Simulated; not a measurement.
CsSbF₆:
```yaml
crystal:
  lattice:
    - [3.93763, 2.27339, 2.69670]
    - [-3.93763, 2.27339, 2.69670]
    - [0.00000, -4.54679, 2.69670]
  atoms:
    - { symbol: Cs, position: [0.50000, 0.50000, 0.50000] }
    - { symbol: Sb, position: [0.00000, 0.00000, 0.00000] }
    - { symbol: F, position: [0.69753, 0.07749, 0.81219] }
    - { symbol: F, position: [0.30247, 0.92251, 0.18781] }
    - { symbol: F, position: [0.81219, 0.69753, 0.07749] }
    - { symbol: F, position: [0.18781, 0.30247, 0.92251] }
    - { symbol: F, position: [0.07749, 0.81219, 0.69753] }
    - { symbol: F, position: [0.92251, 0.18781, 0.30247] }
```

Relaxed with r²SCAN. Special points in fractions of this cell's reciprocal vectors: Γ (0.000, 0.000, 0.000); L (0.500, 0.000, 0.000); T (0.500, -0.500, 0.500); P0 (0.401, -0.599, 0.401); P2 (0.401, 0.401, 0.401); F (0.500, -0.500, 0.000).

List the band energies nearest the valence-band maximum at these points for plane-wave PAW r²SCAN with spin–orbit coupling.

In eV from the valence-band maximum; about four levels below and three above (degenerate sets whole), none deeper than 8.9 eV; points with the same levels are listed once.

| k | below | above |
|---|---|---|
| Γ | -0.25 -0.25 -0.07 -0.07 | 6.39 6.39 11.20 11.20 |
| L | -0.08 -0.08 0.00 0.00 | 7.11 7.11 10.29 10.29 |
| T | -0.06 -0.06 -0.03 -0.03 | 7.40 7.40 10.94 10.94 |
| P0 | -0.06 -0.06 -0.02 -0.02 | 7.36 7.36 11.08 11.08 |
| F | -0.08 -0.08 -0.04 -0.04 | 7.17 7.17 11.25 11.25 |

Space group R-3. The workflow started from a Materials Project entry (that database holds measured and hypothetical structures alike); the Crystallography Open Database files this formula in space group No. 148, but the cells were not matched. Its standing as an ambient phase is unchecked. The cell was relaxed with r²SCAN under the symmetry of its start; its stability against distortions is not shown here.

Potentials: the later of the program's two PAW sets.
